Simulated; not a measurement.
HgO (space group P3_121)

```
HgO
1.0
    3.52140     0.00000     0.00000
   -1.76070     3.04963     0.00000
    0.00000     0.00000     8.61655
Hg O
3 3
Cartesian
 -0.43342   0.75070   1.43609
  1.32728   2.29892   4.30828
  0.86684   0.00000   7.18046
  2.58008   1.63042   5.74437
  0.81938   1.41920   0.00000
  1.88265   0.00000   2.87218
```

The atoms are displaced by Q × the pattern below (from a DFPT mode at Γ, largest move 1; Q in Å), at fixed cell.

| atom | x | y | z |
|---|---|---|---|
| Hg1 | -0.728 | -0.420 | -0.022 |
| Hg2 | 0.728 | -0.420 | -0.022 |
| Hg3 | 0.000 | 0.840 | -0.022 |
| O4 | 0.833 | 0.481 | 0.273 |
| O5 | -0.833 | 0.481 | 0.273 |
| O6 | 0.000 | -0.962 | 0.273 |

Computed with LDA (plane waves to 420 eV, PAW, scalar-relativistic). k mesh 11×11×4 (Γ-centred), Fermi-Dirac smearing 0.05 eV. Energies are smeared free energies. HgO was relaxed with its symmetry unable to fall. Spin-orbit coupling is left out, though Hg is heavy. This structure of HgO comes from the Materials Project and wasn't matched to a measured cell, so whether it has been observed is unchecked; the measured ambient cells at hand have space group No. 62. ΔE is measured from the undisplaced structure.

| Q (Å) | ΔE (meV/cell) |
|---|---|
| -0.1000 | 12.6 |
| -0.0833 | 8.7 |
| -0.0667 | withheld |
| -0.0500 | 3.1 |
| -0.0333 | 1.4 |
| -0.0167 | 0.3 |
| 0.0000 | 0.0 |
| 0.0167 | 0.3 |
| 0.0333 | 1.4 |
| 0.0500 | 3.1 |
| 0.0667 | withheld |
| 0.0833 | 8.7 |
| 0.1000 | 12.6 |

Q: Fit an even polynomial form (powers 2, 4) to the given rows and predict ΔE at Q = 0.0667.

A: Least squares on the 11 given rows: ΔE = (1238)·Q² + (2186)·Q⁴, in meV/cell with Q in Å; root-mean-square residual 0.02 meV/cell. At 0.0667 the fit gives 5.6 meV/cell; the calculation gives 5.6 meV/cell, the same to the digits shown. The quadratic term alone would give 5.5 meV/cell.

(A displaced cell: forces are minus the slopes of the energy, force constants its curvatures, and phonons follow from these.)
